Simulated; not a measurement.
**RaBr2 in the MoSi2-type structure**

Level of theory: DFT, PBE, scalar-relativistic, no spin polarisation; plane waves to 600 eV with PAW datasets, 8×8×8 k-mesh, Gaussian smearing of 0.05 eV; PAW files: the program's generated set soft_2.

```xyz
3
Lattice="-2.2235 2.2235 5.3345 2.2235 -2.2235 5.3345 2.2235 2.2235 -5.3345" Properties=species:S:1:pos:R:3 pbc="T T T"
Ra    0.0000    0.0000    0.0000
Br    0.0000    0.0000    3.6545
Br    0.0000    0.0000    7.0144
```

This is a trial structure made by placing the elements on a prototype's sites, so it needn't be the stable form.

The cell is relaxed to zero pressure at this level.

Elastic constants come from the stress of slightly strained cells with relaxed atoms, in GPa, Voigt order xx, yy, zz, yz, xz, xy in the Cartesian frame of the vectors above.

```
45.82 11.77 19.76  0.00  0.00  0.00
11.77 45.82 19.76  0.00  0.00  0.00
19.76 19.76 36.19  0.00  0.00  0.00
 0.00  0.00  0.00  4.97  0.00  0.00
 0.00  0.00  0.00  0.00  4.97  0.00
 0.00  0.00  0.00  0.00  0.00 15.12
```

Work out the Voigt, Reuss and Hill moduli.

Voigt: K = (C11 + C22 + C33 + 2(C12 + C13 + C23))/9 = 26 GPa, G = (C11 + C22 + C33 − C12 − C13 − C23 + 3(C44 + C55 + C66))/15 = 10.1 GPa. Reuss, from the compliances S = C⁻¹: K = 26 GPa, G = 7.8 GPa. Hill means: K = 26 GPa, G = 8.9 GPa.

And Young's modulus, Poisson's ratio, Pugh's ratio and the anisotropy?

E = 9KG/(3K + G) = 24 GPa, ν = (3K − 2G)/(6K + 2G) = 0.34, K/G = 2.87 (over the 1.75 that Pugh's rule, made for metals, takes as the line between brittle and ductile), universal anisotropy index 5G_V/G_R + K_V/K_R − 6 = 1.5. The eigenvalues of C are 5.0, 5.0, 15.1, 17.0, 34, 77 GPa, all positive.

What sound velocities and Debye temperature follow for a polycrystal?

With a density of 6.073 g/cm³ (mean mass 128.6 u, 35.16 Å³/atom), K = 25.59 and G = 8.94 GPa from the unrounded constants, v_l = √((K + 4G/3)/ρ) = 2490 m/s and v_t = √(G/ρ) = 1210 m/s. The mean [(1/v_l³ + 2/v_t³)/3]^(−1/3) is 1360 m/s, and θ_D = (ħ/k_B)(6π²/V)^(1/3) v_m ≈ 124 K, with V the volume an atom. This is the low-temperature, elastic estimate.

For elements this heavy, spin–orbit coupling would shift levels and gaps; it isn't included here.

Wall-clock times with 3 atoms in the input: PBE single point, 54 s on 2 threads of Intel Xeon Platinum 8259CL (Skylake/Cascade Lake); PBE elastic-constant run, 4.3 min on 2 threads (processor not recorded). Each time covers all that its run computed. Some hosts were shared, so the times are rough. The program was a development build.
